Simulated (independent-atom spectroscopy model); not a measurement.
# X-ray reflectivity of WSe₂ / GaN

Model calculation of the specular X-ray reflectivity by Parratt recursion with Névot-Croce roughness and Henke factors; no beam divergence or background; θ is the grazing angle of incidence, not 2θ. Photon energy 17479.3 eV; layers from the top.

```csv
layer,density (g/cm³),thickness (nm),roughness of its top (nm)
WSe₂,8.53,20.2,0.55
GaN,6.15,substrate,0.25
```

(θ (°), log₁₀ R): (0.070, -0.03), (0.090, -0.04), (0.110, -0.06), (0.130, -0.08), (0.150, -0.11), (0.170, -0.22), (0.190, -0.64), (0.210, -1.19), (0.230, -1.22), (0.250, -1.54), (0.270, -1.95), (0.290, -1.93), (0.310, -1.95), (0.330, -2.23), (0.350, -2.59), (0.370, -2.55), (0.390, -2.49), (0.410, -2.65), (0.430, -3.00), (0.450, -3.16), (0.470, -3.00), (0.490, -3.00), (0.510, -3.24), (0.530, -3.61), (0.550, -3.59), (0.570, -3.42), (0.590, -3.47), (0.610, -3.77), (0.630, -4.14), (0.650, -3.99), (0.670, -3.82), (0.690, -3.90), (0.710, -4.26), (0.730, -4.65), (0.750, -4.37), (0.770, -4.20), (0.790, -4.31), (0.810, -4.74), (0.830, -5.15), (0.850, -4.74), (0.870, -4.57), (0.890, -4.71), (0.910, -5.22), (0.930, -5.66), (0.950, -5.10), (0.970, -4.92), (0.990, -5.09), (1.010, -5.70), (1.030, -6.20), (1.050, -5.44), (1.070, -5.27), (1.090, -5.46), (1.110, -6.16), (1.130, -6.72), (1.150, -5.78), (1.170, -5.60), (1.190, -5.80), (1.210, -6.56), (1.230, -7.04), (1.250, -6.09)

The reflectivity stays below one half from 0.19° on. Away from its ends the grid shows 11 minima deeper than 0.02 in log₁₀ R, and log₁₀ R is -6.1 at 1.25°.
